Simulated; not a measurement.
CaF₂, in the lowest among the structures calculated here: Fm-3m (No. 225), cF12, fluorite type; a = 5.4205 Å, b = 5.4205 Å, c = 5.4205 Å, α = 90.00°, β = 90.00°, γ = 90.00°; Ca 4a (0.000, 0.000, 0.000); F 8c (0.250, 0.250, 0.250). All values below come from PBEsol (plane waves to 420 eV, PAW, scalar-relativistic). Element references, the lowest calculated here: Ca (Fm-3m), F (R-3m, a generated molecular cell); gases are represented by their molecular solids.

Total energies (eV/atom, σ → 0; comparable only within this code, potentials and settings):

```json
[
 {"phase": "CaF2 (Fm-3m)", "E (eV/atom)": "-1133.629"},
 {"phase": "Ca (Fm-3m)", "E (eV/atom)": "-1793.732"},
 {"phase": "F (R-3m)", "E (eV/atom)": "-797.657"}
]
```

Task: What is the formation energy of this Fm-3m form of CaF2 from the elements?

Result: E_f = -1133.629 − [1 × (-1793.732) + 2 × (-797.657)] / 3 = -3.95 eV/atom (-11.8 eV per formula unit).

Static energies, no anion corrections, no zero-point energy. Values are rounded to 0.01 eV/atom. The compounds carry no spin polarisation.
